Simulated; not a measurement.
# CO2: Li interstitial

All numbers below come from an electronic-structure code, DFT PBE+D3(BJ), scalar-relativistic, plane waves, PAW. Settings: 420 eV cutoff, 2×2×2 k-mesh, Gaussian smearing of 0.01 eV, collinear spin in charge 0 alone.

Host crystal, relaxed:

```xyz
6
Lattice="4.4267 0.0000 0.0000 0.0000 4.4267 0.0000 0.0000 0.0000 4.8090" Properties=species:S:1:pos:R:3 pbc="T T T"
C     2.2133    2.2133    2.4045
C     0.0000    0.0000    0.0000
O     1.3867    3.0400    2.4045
O     3.0400    1.3867    2.4045
O     0.8267    0.8267    0.0000
O     3.6000    3.6000    0.0000
```

Supercell of 48 atoms, rows in host cell vectors: 0 0 2; 0 -2 1; 2 0 1. Atoms relax at the host's cell, keeping the symmetry that the supercell leaves at the site. The cell is small, so energies carry finite-size errors of tenths of an eV. The host's Kohn–Sham gap is 6.55 eV. Atoms are taken from and returned to the elements' standard states. Charged cells are corrected for image charges with the computed static dielectric tensor (mean 2.1) and aligned with the host's potential at far atoms (alignment terms reach 0.04 eV). No band-filling term is added, and the Fermi level counts from the host's valence band top.

Defect: Li interstitial set at (0.000, 0.500, 0.250) of the host cell. In charges +1, 0 some atom moved by up to 0.8 Å, so the relaxed defect can differ in kind from the start. Before relaxation its nearest neighbours are 4 O at 2.01 Å.

| charge | E_f at the valence band top (eV) | over the neutral state (eV) | moment (μB) | largest move (Å) | atoms near the site |
| --- | --- | --- | --- | --- | --- |
| +1 | -4.61 | -5.76 | 0.00 | 0.77 | 4 O at 1.94 Å, 4 C at 2.93 Å |
| 0 | 1.15 | 0.00 | 0.75 | 0.55 | 4 O at 1.93 Å, 4 C at 2.77 Å |

Among the charges computed the stable one is +1 at the valence band top, changing to 0 at 5.76 eV. Other sites of the defect weren't tried. Fractional moments come from partly filled bands of the small cell.

Wall time of the runs, where recorded: PBE+D3(BJ) single point (48 atoms), 13 s; PBE+D3(BJ) relaxation (2 runs, 49 atoms), 2.2 to 7 min each. They ran on 4 threads of Arm Neoverse V1. Launch command: `dft run input.yaml --threads 4 --pin off --max-ram 6144MiB --backend cpu --events-out ev --progress --plain --runs-dir out`. The times give a sense of scale, and aren't a controlled comparison. The machines were shared, so the times are rough. The program was a development build.
